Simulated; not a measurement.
Be (bcc, W type)

```
CELL_PARAMETERS angstrom
     -1.23072     1.23072     1.23072
      1.23072    -1.23072     1.23072
      1.23072     1.23072    -1.23072
ATOMIC_POSITIONS crystal
  Be 0.00000 0.00000 0.00000
```

Calculation: LDA (plane waves to 420 eV, PAW, scalar-relativistic). DFPT wavenumbers on a 26×26×26 k mesh, in cm⁻¹ and rounded to 5; i marks imaginary ones, q is in fractions of the reciprocal vectors of the cell shown, and the three acoustic modes at Γ are left out. The program warned that its band solver left a few bands short of their tolerance. Be was relaxed with its symmetry unable to fall. This structure of Be comes from the Materials Project and wasn't matched to a measured cell, so whether it has been observed is unchecked; the measured ambient cells at hand have space group No. 194.

Task: Does any mode at N = (0.5, 0.0, 0.0), H = (0.5, 0.5, 0.5) come out imaginary?

Result: Unstable at this level: the lowest mode is 90i cm⁻¹ at N = (0.5, 0.0, 0.0).

Task: List the wavenumbers at N = (0.5, 0.0, 0.0), H = (0.5, 0.5, 0.5), with degeneracies.

Result: 
```tsv
q	wavenumbers (cm⁻¹)
N = (0.5, 0.0, 0.0)	90i, 620, 685
H = (0.5, 0.5, 0.5)	680 (×3)
```
